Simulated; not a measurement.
Input:

Input:
```yaml
crystal:
  lattice:
    - [3.3638626231, 0.0, 0.0]
    - [0.0, 6.2767099366, 0.0]
    - [0.0, 0.0, 34.0]
  periodic: [true, true, false]
  atoms:
    - { symbol: Te, position: [0.25, 0.9319974028, 0.4568599749] }
    - { symbol: Te, position: [0.75, 0.4213613867, 0.4400337206] }
    - { symbol: Mo, position: [0.25, 0.3169918691, 0.497615394] }
    - { symbol: Te, position: [0.75, 0.0680025972, 0.5431400251] }
    - { symbol: Te, position: [0.25, 0.5786386133, 0.5599662794] }
    - { symbol: Mo, position: [0.75, 0.6830081309, 0.502384606] }
kpoints:
  mp_grid: { grid: [18, 10, 1] }
basis: { xc_grid: 2 }
hamiltonian:
  xc: lda
  pseudopotentials: { kind: paw }
scf:
  occupations: { method: gaussian, width: 0.05 }
relax:
  f_tol: 0.002
  max_steps: 80
  cell: { stress_2d_tol: 0.01 }
output:
  eigenvalues: true
```

Output (shortened):

```
Relaxation: its limit of steps is 80 (relax.max_steps)
Pseudopotentials: kind: paw
Pseudopotential: Te, paw, valence charge 16
Pseudopotential: Mo, paw, valence charge 14
Functional definition: SPW92
Crystal: 6 atoms, lattice volume = 717.876 Å³
Basis set: ecut = 420 eV, 14055 PW (Γ), exchange–correlation on 48×90×480 points (8 copies of the dense FFT grid, shifted against one another)
Bands: 56, of which v1, the nominal top of the filled ones, is band 46 counted from 1 (45 counted from 0)
Symmetry: 4 space group operations
Space group: P21/m (ITA 11), of the structure as read, at distance tolerance 9.0e-5 Å
k-points: 60 of 180
PAW frozen core: Te, regenerated for the run's functional, and the local potential with it
PAW frozen core: Mo, regenerated for the run's functional, and the local potential with it
Initial wavefunctions: pseudopotential atomic-orbital guess
Eigensolver: davidson
Functional: x = slater, c = lda
all-band conjugate gradients solve this SCF's bands
SCF 1 converged in 8 iterations: F = -36995.851377 eV  dr2 = 8.46e-9
relax step   1: F+E_penalty+E_count = -36995.85137669 eV  Δ(F+E_penalty+E_count) = +0.000e0 eV  max|allowed force component| = 1.253e-1 eV/Å  Δτ_max = 0.0000 Å  P = -0.143 N/m  Ω = 717.876 Å³  fix = [c, alpha, beta]  reactions: c +0.000 N/m; alpha +0.000 …
density extrapolation: transplant  |δρ|_rms = 1.471e-2 e/Å³  SAD shift = 3.457e-2 e/Å³
Crystal: 6 atoms, lattice volume = 713.450 Å³
Basis set: ecut = 420 eV, 13995 PW (Γ), exchange–correlation on 48×90×480 points (8 copies of the dense FFT grid, shifted against one another)
Initial density: handed on by an earlier stage of this run
Initial wavefunctions: those handed on with the density
SCF 2 converged in 6 iterations: F = -36995.847264 eV  dr2 = 1.65e-7
relax step   2: F+E_penalty+E_count = -36995.84726390 eV  Δ(F+E_penalty+E_count) = +4.113e-3 eV  max|allowed force component| = 1.831e-1 eV/Å  Δτ_max = 0.0301 Å  P = +0.029 N/m  Ω = 713.450 Å³  energy of the carried Pulay correction = +2.095e-4 eV  fix = [c, …
density extrapolation: transplant  |δρ|_rms = 1.480e-2 e/Å³  SAD shift = 2.398e-2 e/Å³
Crystal: 6 atoms, lattice volume = 715.375 Å³
Basis set: ecut = 420 eV, 14019 PW (Γ), exchange–correlation on 48×90×480 points (8 copies of the dense FFT grid, shifted against one another)
SCF 3 converged in 11 iterations: F = -36995.853487 eV  dr2 = 2.09e-13
relax step   3: F+E_penalty+E_count = -36995.85348651 eV  Δ(F+E_penalty+E_count) = -2.110e-3 eV  max|allowed force component| = 4.158e-3 eV/Å  Δτ_max = 0.0093 Å  P = -0.013 N/m  Ω = 715.375 Å³  energy of the carried Pulay correction = +1.182e-4 eV  fix = [c, …
density extrapolation: transplant  |δρ|_rms = 1.475e-2 e/Å³  SAD shift = 6.021e-4 e/Å³
Crystal: 6 atoms, lattice volume = 715.189 Å³
Basis set: ecut = 420 eV, 14011 PW (Γ), exchange–correlation on 48×90×480 points (8 copies of the dense FFT grid, shifted against one another)
SCF 4 converged in 6 iterations: F = -36995.853515 eV  dr2 = 1.50e-10
relax step   4: F+E_penalty+E_count = -36995.85351482 eV  Δ(F+E_penalty+E_count) = -2.831e-5 eV  max|allowed force component| = 3.016e-3 eV/Å  Δτ_max = 0.0005 Å  P = -0.001 N/m  Ω = 715.189 Å³  energy of the carried Pulay correction = +1.270e-4 eV  fix = [c, …
density extrapolation: transplant  |δρ|_rms = 1.475e-2 e/Å³  SAD shift = 5.841e-4 e/Å³
Crystal: 6 atoms, lattice volume = 715.141 Å³
Basis set: ecut = 420 eV, 14007 PW (Γ), exchange–correlation on 48×90×480 points (8 copies of the dense FFT grid, shifted against one another)
SCF 5 converged in 6 iterations: F = -36995.853524 eV  dr2 = 6.36e-11
relax step   5: F+E_penalty+E_count = -36995.85352368 eV  Δ(F+E_penalty+E_count) = -8.851e-6 eV  max|allowed force component| = 2.333e-3 eV/Å  Δτ_max = 0.0004 Å  P =  0.000 N/m  Ω = 715.141 Å³  energy of the carried Pulay correction = +1.293e-4 eV  fix = [c, …
density extrapolation: transplant  |δρ|_rms = 1.475e-2 e/Å³  SAD shift = 3.309e-4 e/Å³
Crystal: 6 atoms, lattice volume = 715.109 Å³
SCF 6 converged in 5 iterations: F = -36995.853526 eV  dr2 = 8.04e-11
relax step   6: F+E_penalty+E_count = -36995.85352586 eV  Δ(F+E_penalty+E_count) = -2.180e-6 eV  max|allowed force component| = 5.156e-4 eV/Å  Δτ_max = 0.0003 Å  P = -0.001 N/m  Ω = 715.109 Å³  energy of the carried Pulay correction = +1.308e-4 eV  fix = [c, …
Crystal: 6 atoms, lattice volume = 715.109 Å³
Initial wavefunctions: pseudopotential atomic-orbital guess (no wavefunctions were taken with the density)
SCF 7 converged in 7 iterations: F = -36995.853394 eV  dr2 = 9.37e-14
relax step   7: F+E_penalty+E_count = -36995.85339380 eV  Δ(F+E_penalty+E_count) = +1.321e-4 eV  max|allowed force component| = 5.107e-4 eV/Å  Δτ_max = 0.0000 Å  P = -0.001 N/m  Ω = 715.109 Å³  fix = [c, alpha, beta]  reactions: c +0.000 N/m; alpha +0.000 …
SCF converged after 7 iterations
Free energy (F): -36995.853394 eV
Harris-Foulkes:  -36995.853394 eV  (|F-HF|=1.16e-10)
Internal energy: -36995.851635 eV  (E = F + TS)
E sigma→0 (E₀):  -36995.852514 eV
Entropy (-TS):   -0.001759 eV (-0.293 meV/atom)
Fermi energy:    -4.677629 eV
--- Per-component energies (eV) ---
  E_band       = -2741.632151
  E_kinetic    = 1618.207959
  E_local      = -250098.609858  (includes V_loc(G=0)·N_el)
  E_nonlocal   = -920.868812
  E_hartree    = 124684.108953
  E_xc         = -863.183124
  E_vxc        = -880.648637  (∫ρ·V_xc dr)
  E_paw        = -24221.074967  (= ΣΔE_a)
  E_vpaw       = -1827.929902  (= ΣTr[D̂ρ^β])
  E_aug_tail   = -0.000763  (compensation charges beyond the density's cutoff)
  E_ewald      = 112801.908700
  E_core_change = 3.660277  (= ΣΔE_core)
  E_smearing   = -0.001759  (= −TS)
  E_closure    = 0.000000  (closes the sum)
  Σ components = -36995.853394   (vs F -36995.853394, Δ=0.00e0)
--- Forces (eV/Å), atoms counted from 1 ---
  atom   1  Te     0.00000000    -0.00013567     0.00051070
  atom   2  Te     0.00000000     0.00014500     0.00028657
  atom   3  Mo     0.00000000     0.00043566     0.00001406
  atom   4  Te     0.00000000     0.00013567    -0.00051070
  atom   5  Te     0.00000000    -0.00014500    -0.00028657
  atom   6  Mo     0.00000000    -0.00043566    -0.00001406
  max |Σ_I F_I| component: 0.0 eV/Å
--- 2D stress c σ (N/m, compression-positive) ---
       -0.000418       0.000000       0.000000
        0.000000      -0.001181       0.000000
        0.000000       0.000000       0.000000
  P = ½ c Tr σ = -0.0008 N/m
  The stress holds the Pulay correction. Without it, at fixed plane waves: P = -0.0266 N/m
  The stress includes an estimate of the error left by incomplete SCF convergence (largest component 0.0000 N/m; it does not cover the PAW one-centre terms).
--- Band table (eV; the first three rows and the last of 60) ---
  k-point 0: bands = ["-65.5853", "-65.5113", "-41.6513", "-41.6428", "-41.6229", "-41.6228", "-41.5957", "-41.5886", "-41.5722", "-41.5544", "-41.5496", "-41.5463", "-41.4914", "-41.4878", "-41.4667", "-41.4643", "-41.4142", "-41.4022", "-41.3638", …
  k-point 1: bands = ["-65.5853", "-65.5113", "-41.6513", "-41.6428", "-41.6230", "-41.6227", "-41.5957", "-41.5886", "-41.5723", "-41.5544", "-41.5496", "-41.5463", "-41.4914", "-41.4879", "-41.4668", "-41.4643", "-41.4142", "-41.4022", "-41.3640", …
  k-point 2: bands = ["-65.5852", "-65.5114", "-41.6512", "-41.6427", "-41.6232", "-41.6224", "-41.5956", "-41.5887", "-41.5724", "-41.5544", "-41.5497", "-41.5463", "-41.4914", "-41.4879", "-41.4669", "-41.4643", "-41.4142", "-41.4022", "-41.3646", …
  k-point 59: bands = ["-65.5391", "-65.5391", "-41.6433", "-41.6433", "-41.6100", "-41.6100", "-41.6050", "-41.6050", "-41.5615", "-41.5615", "-41.5490", "-41.5490", "-41.4799", "-41.4799", "-41.4546", "-41.4546", "-41.4195", "-41.4195", "-41.3583", …
  ° read free of the cell's end (the report's vacuum.weakly_bound_levels)
  band table: 56 of 56 bands, residual norms ≤ 1.0e-3 eV
--- Relaxed structure (6 steps of the walk, 5 accepted, 1 SCFs on fresh bases) ---
  F+E_penalty+E_count = -36995.85339380 eV   max|allowed force component| = 5.107e-4 eV/Å   (the final SCF, on the basis selected at the relaxed cell)
to start a new deck from the relaxed geometry:
  cell:  # Å, volume = 715.1092 Å³
    - [3.3548342689274944, 0.0, 0.0]
    - [0.0, 6.269348079144981, -4.42241505951391e-115]
    - [0.0, -2.3955561678372196e-114, 34.0]
  atoms:
    - { symbol: Te, position: [0.25, 0.9319536860696412, 0.45664435716812424] }
    - { symbol: Te, position: [0.75, 0.4224348504426323, 0.4398405512874859] }
    - { symbol: Mo, position: [0.25, 0.3179191517903611, 0.49749793247257157] }
    - { symbol: Te, position: [0.75, 0.06804631393035902, 0.543355642831876] }
    - { symbol: Te, position: [0.25, 0.5775651495573679, 0.5601594487125142] }
    - { symbol: Mo, position: [0.75, 0.6820808482096391, 0.5025020675274287] }
```

Cost: about 24 core-minutes (a rough figure) on shared cores.

Space group P2_1/m (1T′). A layer that has been made, often on a substrate. The cell was relaxed with LDA under the symmetry of its start; its stability against distortions is not shown here. The run is not spin-polarised. Spin–orbit coupling is left out wherever it is not named.

Potentials: the later of the program's two PAW sets.

The program is a plane-wave DFT code.
